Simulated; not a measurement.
Input, command and steps of a relaxation.

```yaml
crystal:
  lattice:
    - [2.6850524634, 0.0, 0.0]
    - [-1.3425262317, 2.3253236438, 0.0]
    - [0.0, 0.0, 4.2650712502]
  atoms:
    - { symbol: Re, position: [0.6666666667, 0.3333333333, 0.5] }
    - { symbol: Os, position: [0.0, 0.0, 0.0] }
basis:
  ecutwfc: 420
kpoints:
  mp_grid: { grid: [18, 18, 10] }
hamiltonian:
  xc: pbesol
scf:
  occupations: { method: gaussian, width: 0.1 }
output:
  forces: true
  stress: true
  eigenvalues: true
relax:
  adjacent_minimum: "off"
  f_tol: 0.008
  max_steps: 50
  cell: { stress_tol: 0.08, p_target: 30.0 }
```

```bash
dft run input.yaml --threads 1 --pin off --max-ram 1331MiB --backend cpu --events-out ev --progress --plain --runs-dir out
```

All numbers below come from an electronic-structure code, DFT PBEsol, scalar-relativistic, plane waves, PAW.

Of 6 frames 5 are shown, positions in Å and forces in eV/Å; the SCF threshold varies from step to step. Steps run on the plane waves of an earlier cell, with a Pulay correction in the pressure. The basis is chosen afresh for the last frame, the zero of the energies, and at times for earlier ones too; energy and pressure step there, also at an unchanged geometry. The relaxation lowers the enthalpy F + PV at the target pressure, so the free energy itself can rise. The mark taken_back stands on steps that the optimiser undid.

```xyz
2
Lattice="2.6851 0.0000 0.0000 -1.3425 2.3253 0.0000 0.0000 0.0000 4.2651" Properties=species:S:1:pos:R:3:forces:R:3 pbc="T T T" step=1 free_energy_over_end_meV_per_atom=2.46 pressure_GPa=30.55
Re    1.3425    0.7751    2.1325    0.0000    0.0000    0.0000
Os    0.0000    0.0000    0.0000    0.0000    0.0000    0.0000
2
Lattice="2.6854 0.0000 0.0000 -1.3427 2.3257 0.0000 0.0000 0.0000 4.2766" Properties=species:S:1:pos:R:3:forces:R:3 pbc="T T T" step=2 free_energy_over_end_meV_per_atom=-4.90 pressure_GPa=28.88 taken_back
Re    1.3427    0.7752    2.1383    0.0000    0.0000    0.0000
Os    0.0000    0.0000    0.0000    0.0000    0.0000    0.0000
2
Lattice="2.6845 0.0000 0.0000 -1.3422 2.3248 0.0000 0.0000 0.0000 4.2703" Properties=species:S:1:pos:R:3:forces:R:3 pbc="T T T" step=3 free_energy_over_end_meV_per_atom=0.44 pressure_GPa=30.09
Re    1.3422    0.7749    2.1351    0.0000    0.0000    0.0000
Os    0.0000    0.0000    0.0000    0.0000    0.0000    0.0000
2
Lattice="2.6851 0.0000 0.0000 -1.3426 2.3254 0.0000 0.0000 0.0000 4.2697" Properties=species:S:1:pos:R:3:forces:R:3 pbc="T T T" step=4 free_energy_over_end_meV_per_atom=-0.45 pressure_GPa=29.90
Re    1.3426    0.7751    2.1349    0.0000    0.0000    0.0000
Os    0.0000    0.0000    0.0000    0.0000    0.0000    0.0000
2
Lattice="2.6849 0.0000 0.0000 -1.3424 2.3252 0.0000 0.0000 0.0000 4.2698" Properties=species:S:1:pos:R:3:forces:R:3 pbc="T T T" step=6 free_energy_over_end_meV_per_atom=0.00 pressure_GPa=30.00
Re    1.3424    0.7751    2.1349    0.0000    0.0000    0.0000
Os    0.0000    0.0000    0.0000    0.0000    0.0000    0.0000
```

Spin–orbit coupling is left out, which can shift energies with elements as heavy as these.

Time and hardware: the run behind this (2 atoms in its input) needed 78 s of wall time on one thread (processor not recorded). The program was a development build.
